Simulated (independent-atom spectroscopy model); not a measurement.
**X-ray reflectivity of Ir / V / SiC**

Calculated: specular X-ray reflectivity by Parratt recursion with Névot-Croce roughness and Henke factors; no beam divergence or background; θ is the grazing angle of incidence, not 2θ. Photon energy 8047.8 eV; layers from the top.

| layer | density (g/cm³) | thickness (nm) | roughness of its top (nm) |
| --- | --- | --- | --- |
| Ir | 19.36 | 2.81 | 0.84 |
| V | 5.25 | 26.9 | 0.44 |
| SiC | 3.21 | substrate | 0.93 |

| θ (°) | log₁₀ R |
| --- | --- |
| 0.08 | -0.02 |
| 0.11 | -0.02 |
| 0.14 | -0.03 |
| 0.17 | -0.04 |
| 0.2 | -0.04 |
| 0.23 | -0.05 |
| 0.26 | -0.07 |
| 0.29 | -0.09 |
| 0.32 | -0.15 |
| 0.35 | -0.29 |
| 0.38 | -0.33 |
| 0.41 | -0.43 |
| 0.44 | -0.54 |
| 0.47 | -0.56 |
| 0.5 | -0.63 |
| 0.53 | -0.74 |
| 0.56 | -0.82 |
| 0.59 | -0.85 |
| 0.62 | -0.92 |
| 0.65 | -1.03 |
| 0.68 | -1.12 |
| 0.71 | -1.17 |
| 0.74 | -1.22 |
| 0.77 | -1.31 |
| 0.8 | -1.43 |
| 0.83 | -1.51 |
| 0.86 | -1.56 |
| 0.89 | -1.63 |
| 0.92 | -1.73 |
| 0.95 | -1.85 |
| 0.98 | -1.93 |
| 1.01 | -1.99 |
| 1.04 | -2.08 |
| 1.07 | -2.20 |
| 1.1 | -2.32 |
| 1.13 | -2.42 |
| 1.16 | -2.49 |
| 1.19 | -2.59 |
| 1.22 | -2.72 |
| 1.25 | -2.87 |
| 1.28 | -2.98 |
| 1.31 | -3.07 |
| 1.34 | -3.17 |
| 1.37 | -3.32 |
| 1.4 | -3.49 |
| 1.43 | -3.62 |
| 1.46 | -3.72 |
| 1.49 | -3.81 |
| 1.52 | -3.93 |
| 1.55 | -4.07 |

The reflectivity stays below one half from 0.38° on. Away from its ends the grid shows no minima deeper than 0.02 in log₁₀ R, and log₁₀ R is -4.1 at 1.55°.
